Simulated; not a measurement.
FeS2 in space group Pa-3 (No. 205; Fe on 4a, S on 8c) at seven volumes, LDA in a plane-wave PAW code, atoms relaxed at each in a fixed cubic cell. One row is withheld.

```json
[
 {"V (Å³/atom)": "11.191", "P (GPa)": "23.12", "gap on the k-mesh (eV)": "0.12"},
 {"V (Å³/atom)": "11.560", "P (GPa)": "14.06", "gap on the k-mesh (eV)": "0.15"},
 {"V (Å³/atom)": "11.929", "P (GPa)": "6.44", "gap on the k-mesh (eV)": "0.18"},
 {"V (Å³/atom)": "12.298", "P (GPa)": "0.00", "gap on the k-mesh (eV)": "0.20"},
 {"V (Å³/atom)": "12.666", "P (GPa)": "?", "gap on the k-mesh (eV)": "?"},
 {"V (Å³/atom)": "13.035", "P (GPa)": "-9.99", "gap on the k-mesh (eV)": "0.24"},
 {"V (Å³/atom)": "13.404", "P (GPa)": "-13.83", "gap on the k-mesh (eV)": "0.27"}
]
```

Q: Fit the shown pressures and predict the withheld one.

A: P = (3/2)B₀(x^(7/2) − x^(5/2))[1 + (3/4)(B′ − 4)(x − 1)] with x = (V₀/V)^(2/3). Least squares on the six rows gives V₀ = 12.298 Å³/atom, B₀ = 196 GPa, B′ = 4.67. At V = 12.666, x = 0.9805 and P = -5.39 GPa. The run itself gave -5.43 GPa.

Q: Do the same for the gap.

A: A parabola in y = ln(V/V₀) gives E_g = 0.20 + (0.8)y + (0)y² eV; at y = 0.0295 that is 0.22 eV. The run gave 0.21 eV.

The cell was relaxed with LDA under the symmetry of its start; phonons on a q-mesh show no instability. No spin polarisation was allowed.

Potentials: the later of the program's two PAW sets.
